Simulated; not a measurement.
Ca₃SnH₂ in space group Cmcm (No. 63; Ca on 4c, Ca on 8g, Sn on 4c, H on 8e) under volume change, r²SCAN (plane waves, PAW), shape and atoms relaxed at each volume.

```csv
V (Å³/atom),E − E(relaxed) (meV/atom),P (GPa),gap on the k-mesh (eV)
19.963,(withheld),(withheld),(withheld)
20.621,(withheld),(withheld),(withheld)
21.279,2.4,1.22,0.38
21.937,0.0,0.00,0.39
22.595,2.2,-1.06,0.40
23.253,8.4,-1.96,0.42
23.911,18.1,-2.73,0.43
```

Task: What belongs in the gaps?

Result: 
- 19.963, E − E(relaxed) (meV/atom): 24.3
- 19.963, P (GPa): 4.26
- 19.963, gap on the k-mesh (eV): 0.34
- 20.621, E − E(relaxed) (meV/atom): 10.3
- 20.621, P (GPa): 2.63
- 20.621, gap on the k-mesh (eV): 0.36

Task: What does a third-order Birch–Murnaghan fit give for V₀, B₀ and B′?

Result: V₀ = 21.94 Å³/atom, B₀ = 37.6 GPa, B′ = 3.9.

Task: How does the gap respond to pressure near equilibrium?

Result: dE_g/d ln V ≈ 0.5 eV, so dE_g/dP = −(dE_g/d ln V)/B₀ ≈ -13 meV/GPa (for the gap sampled on this mesh).

The workflow started from a Materials Project entry (that database holds measured and hypothetical structures alike); the Crystallography Open Database files this formula in space group No. 63, but the cells were not matched. Its standing as an ambient phase is unchecked. Symmetry was held in the r²SCAN relaxation; whether a distortion lowers the energy is not shown. Scalar-relativistic: spin–orbit coupling is off unless named, which matters more the heavier the elements.

Potentials: the later of the program's two PAW sets.
